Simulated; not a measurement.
A starting guess for NbAs:

```yaml
crystal:
  lattice:
    - [3.18348, 0.00000, 0.00000]
    - [0.00000, 3.18348, 0.00000]
    - [0.00000, 0.00000, 3.18348]
  atoms:
    - { symbol: Nb, position: [0.00000, 0.00000, 0.00000] }
    - { symbol: As, position: [0.50000, 0.50000, 0.50000] }
```

**Question.** What pressure does r²SCAN (plane waves, PAW) find here?

**Answer.** 4.4 GPa.

**Question.** Cell and atoms are relaxed under the start's symmetry. What changes?

**Answer.** The volume grows by 2.4 % and the energy changes by -5 meV/atom; space group Pm-3m. Structure at the end of this first relaxation, on a coarse k-mesh:
```yaml
crystal:
  lattice:
    - [3.20878, 0.00000, 0.00000]
    - [0.00000, 3.20878, 0.00000]
    - [0.00000, 0.00000, 3.20878]
  atoms:
    - { symbol: Nb, position: [0.00000, 0.00000, 0.00000] }
    - { symbol: As, position: [0.50000, 0.50000, 0.50000] }
```

A made-up cell: these elements were put on the sites of a structure type; neither database checked (COD, Materials Project) lists it. COD files the formula under space group No. 109, so this cell is another polymorph or a model. Its standing as an ambient phase is unchecked. The cell was relaxed with r²SCAN under the symmetry of its start; its stability against distortions is not shown here. The run is not spin-polarised.

Potentials: the later of the program's two PAW sets.
